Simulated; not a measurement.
# BiF3-type AcCu3

The computed numbers are results of PBEsol, scalar-relativistic (no spin polarisation) in a plane-wave PAW code at 600 eV, 8×8×8 k-mesh, Gaussian smearing of 0.05 eV. The datasets are the program's generated set soft_2.

```xyz
4
Lattice="0.0000 3.3806 3.3806 3.3806 0.0000 3.3806 3.3806 3.3806 0.0000" Properties=species:S:1:pos:R:3 pbc="T T T"
Ac    0.0000    0.0000    0.0000
Cu    3.3806    3.3806    3.3806
Cu    1.6903    1.6903    1.6903
Cu    5.0708    5.0708    5.0708
```

This is a trial structure made by placing the elements on a prototype's sites, so it needn't be the stable form.

The cell is relaxed to zero pressure at this level.

The cell has space group Fm-3m (read at 0.01 Å). In it the stress is 0.00, 0.00, 0.00, 0.00, 0.00, 0.00 GPa and the largest force component 0.000 eV/Å. Each change below starts from this cell, without further relaxation. Stress is in GPa, positive in compression, in the order xx, yy, zz, yz, xz, xy; energies are counted from the cell above and are free energies with the smearing's entropy, which match forces and stress in a metal.

Question: One atom was moved along a Cartesian axis, and these forces appeared. Which atom, and about how far?
```tsv
atom	Fx (eV/Å)	Fy	Fz
Ac1	0.000	0.241	0.000
Cu2	0.000	-0.025	0.000
Cu3	0.000	-0.081	0.000
Cu4	0.000	-0.136	0.000
```

Answer: Atom 4 (Cu) is moved by 0.08 Å along y; the energy changes by 5.4 meV per cell.

Question: A single strain component, atoms carried along, gave the stress 0.01, 0.01, 0.01, 0.00, 0.00, 0.40. Which component, and about how large?

Answer: An engineering strain of -1 % in xy; the energy changes by 1.0 meV per cell.

Spin–orbit coupling, which matters for such heavy elements, is left out.

Timing: 3 timed runs behind this (PBEsol single point; inputs of 4 atoms) took 13 to 23 s of wall time each, on 4 threads (processor not recorded). The program was a development build.
